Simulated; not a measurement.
Mo3Ir (Cu3Au type), relaxed and computed with several functionals (plane waves, PAW).

| functional | a (Å) | ΔH_f (eV/atom) | B₀ by P(V) fit (GPa) |
|---|---|---|---|
| PBE | 3.954 | -0.01 | 274 |
| PBEsol | (withheld) | (withheld) | (withheld) |
| r²SCAN | 3.937 | 0.01 | 291 |

Q: What belongs in the gaps?

A: 
- PBEsol, a (Å): 3.914
- PBEsol, ΔH_f (eV/atom): -0.01
- PBEsol, B₀ by P(V) fit (GPa): 299

Constructed cells (a structure type filled with these elements, in neither database checked): Mo3Ir, Cu3Au type. All cells were relaxed under the symmetry of their starts (and spin orders); stability against distortions was not tested throughout. Named crystals with no word on spin ran without spin polarisation. Scalar-relativistic: spin–orbit coupling is off unless named, which matters more the heavier the elements.

Potentials: the earlier of the program's two PAW sets. The files were generated under PBE; for other functionals the program regenerates the frozen cores, and for LDA and PBEsol the local potential too.

The program is a plane-wave DFT code.

Formation energies count from the lowest solids of the elements computed at the same level, not from gases.
